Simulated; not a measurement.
zincblende-structured RaS

The computed numbers are results of r²SCAN, scalar-relativistic (no spin polarisation) in a plane-wave PAW code at 600 eV, 6×6×6 k-mesh, Gaussian smearing of 0.05 eV; PAW files: the program's generated set soft_2.

```
Ra S
1.0
     0.00000    3.62207    3.62207
     3.62207    0.00000    3.62207
     3.62207    3.62207    0.00000
Ra S
1 1
Cartesian
  0.0000 0.0000 0.0000
  1.8110 1.8110 1.8110
```

This is a trial structure: the heavier alkaline earths' oxides and chalcogenides take the rock-salt structure.

The run above is the reference. The same cell was run again with other input settings; several of them aren't fit for production, so the rows show the settings' effect and aren't properties of the material.

| keys changed | outcome | ΔE (meV/atom) | P (GPa) | gap on the mesh (eV) | cell moment (μB) | largest force component (eV/Å) | SCF iterations | rough core-seconds | new warnings |
| --- | --- | --- | --- | --- | --- | --- | --- | --- | --- |
| none (reference) | converged | 0.0 | 0.0 | 2.48 | – | 0.000 | – | – | – |
| hamiltonian.dispersion: "d4"; crystal.symmetry: {"detect": false}; basis.ecutwfc: 600 → "300 eV" | converged | – | -0.3 | 2.47 | – | 0.000 | 7 | 19 | cutoff below recommended |
| hamiltonian.pseudopotentials: {"kind": "nc", "accuracy": "standard"}; hamiltonian.xc: "r2scan" → "lda" | refused | – | – | – | – | – | 0 | 0.1 | – |
| basis.ecutwfc: 600 → "400 eV"; scf.initial_density.chi_scale: 0.1 | converged | 7.5 | 0.0 | 2.48 | – | 0.000 | 7 | 6 | cutoff below recommended |
| kpoints.mp_grid.grid: [6, 6, 6] → [4, 4, 4] | converged | 0.0 | 0.0 | 2.48 | – | 0.000 | 7 | 6 | – |
| scf.occupations.width: 0.05 → null; scf.occupations.method: "gaussian" → "tetrahedron"; scf.mixing.algorithm: "anderson"; scf.mixing.beta: 0.9; scf.mixing.ndim: 16 | converged | 0.0 | 0.0 | 2.48 | – | 0.000 | 7 | 10 | band table not solved further; tetrahedron derivatives may miss energy slope |

These changes also left energy (to 0.1 meV/atom), pressure, gap, moment and forces as in the reference: scf.mixing.preconditioner: "kerker_dos" | scf.mixing.preconditioner: "none"; kpoints.mp_grid.grid: [6, 6, 6] → [8, 8, 8] | basis.xc_grid: 1; basis.ecutrho_ratio: 5 → 12; scf.lower_state_search: "standard".

ΔE is the energy with the smearing extrapolated to zero. It is left out where the change alters the Hamiltonian or the spin treatment. The varied runs start from atomic densities (corrected by the program's trained start where that serves), with the default search for lower states unless a row changes it.

Task: What happens with these changes: hamiltonian.xc: "r2scan" → "rpbe"?

Result: outcome converged, P (GPa) 0.9, gap on the mesh (eV) 2.44, largest force component (eV/Å) 0.000, SCF iterations 7, rough core-seconds 4.

Changing scf.mixing.preconditioner only steers the path to self-consistency, so the energy stays within 0.5 meV/atom.

The pair part of a dispersion correction pulls inward (a three-body part mostly pushes out), and in metals and ionic crystals with large ions it often overbinds.

Of the reference: Semilocal functionals underestimate band gaps, commonly by a third or more. No spin–orbit coupling, a notable omission for heavy elements.

Hardware used for the timed runs behind this: 2 threads of Arm Neoverse V2. The hosts were shared with other jobs. The program was a development build.
